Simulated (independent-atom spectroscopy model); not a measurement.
**Ion backscattering of La₂In**

Material: La₂In, density 6.582 g/cm³ (from a DFT-relaxed cell). Calculated for a thin film: kinematic factor at the mean atomic weight, Rutherford cross section in the laboratory frame with L'Ecuyer screening, area = atoms × cross section. Energy loss, isotope splitting and nuclear resonances are left out, resolution is ideal, and atoms about as light as the ion give no peak.

Input settings:

```yaml
task: "rbs"
elements: ["La", "In"]
counts: [2, 1]
density: 6.582   # g/cm^3
ion: "He"
ion_energy: 2.0   # MeV
scattering_angle: 150   # deg
```

Conditions: 2 MeV ⁴He ions, scattering angle 150°.

```csv
energy (keV),assignment,relative intensity,kinematic factor,cross section (b/sr)
1756,In,37.0,0.8780,3.53
1796,La,100.0,0.8980,4.78
```

Q: How do the shares of the listed intensity compare with the atomic fractions?

A: La: 73.0 % of the intensity, 66.7 % of the atoms; In: 27.0 % of the intensity, 33.3 % of the atoms. The Rutherford cross section grows roughly as Z².
